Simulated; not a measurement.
MoN4Si2:
```
CELL_PARAMETERS angstrom
      2.90957     0.00000     0.00000
     -1.45478     2.51976     0.00000
      0.00000     0.00000    40.00000
ATOMIC_POSITIONS crystal
  N  0.33333 0.66667 0.41244
  Si 0.66667 0.33333 0.42515
  N  0.66667 0.33333 0.46885
  Mo 0.00000 0.00000 0.50000
  N  0.66667 0.33333 0.53115
  Si 0.66667 0.33333 0.57485
  N  0.33333 0.66667 0.58756
```
The layer is periodic in x and y and isolated along z.

Relaxed with PBE.

### Question
Tabulate the total density of states from the unnamed program at the PBE level (PAW).

### Answer
States/eV per cell of 7 atoms, means over 0.25 eV bins, energy of the bin centre from the valence-band maximum.

| E (eV) | total |
|---|---|
| -7.85 | 0.71 |
| -7.60 | 0.79 |
| -7.35 | 1.63 |
| -7.10 | 3.74 |
| -6.85 | 1.65 |
| -6.60 | 1.34 |
| -6.35 | 2.43 |
| -6.10 | 3.45 |
| -5.85 | 6.09 |
| -5.60 | 3.56 |
| -5.35 | 4.04 |
| -5.10 | 5.08 |
| -4.85 | 5.91 |
| -4.60 | 3.28 |
| -4.35 | 2.43 |
| -4.10 | 2.23 |
| -3.85 | 2.18 |
| -3.60 | 3.30 |
| -3.35 | 3.42 |
| -3.10 | 5.88 |
| -2.85 | 5.21 |
| -2.60 | 2.78 |
| -2.35 | 4.96 |
| -2.10 | 5.60 |
| -1.85 | 0.85 |
| -1.60 | 0.00 |
| -1.35 | 1.08 |
| -1.10 | 3.21 |
| -0.85 | 1.77 |
| -0.60 | 1.04 |
| -0.35 | 0.57 |
| -0.10 | 0.33 |
| 0.15 | 0.00 |
| 0.40 | 0.00 |
| 0.65 | 0.00 |
| 0.90 | 0.00 |
| 1.15 | 0.00 |
| 1.40 | 0.00 |
| 1.65 | 0.02 |
| 1.90 | 0.34 |
| 2.15 | 0.47 |
| 2.40 | 0.92 |
| 2.65 | 7.17 |
| 2.90 | 4.21 |
| 3.15 | 3.51 |
| 3.40 | 3.35 |
| 3.65 | 3.09 |
| 3.90 | 2.70 |
| 4.15 | 1.90 |
| 4.40 | 2.69 |
| 4.65 | 5.42 |
| 4.90 | 4.63 |
| 5.15 | 3.81 |

Space group P-6m2 (MA2Z4 (prismatic core, outer Z over the empty site)-type). The layer was typed in or built on a layer type; whether it exists free-standing was not checked. Symmetry was held in the PBE relaxation; whether a distortion lowers the energy is not shown. The run is not spin-polarised. Spin–orbit coupling is left out wherever it is not named.

Potentials: the later of the program's two PAW sets.
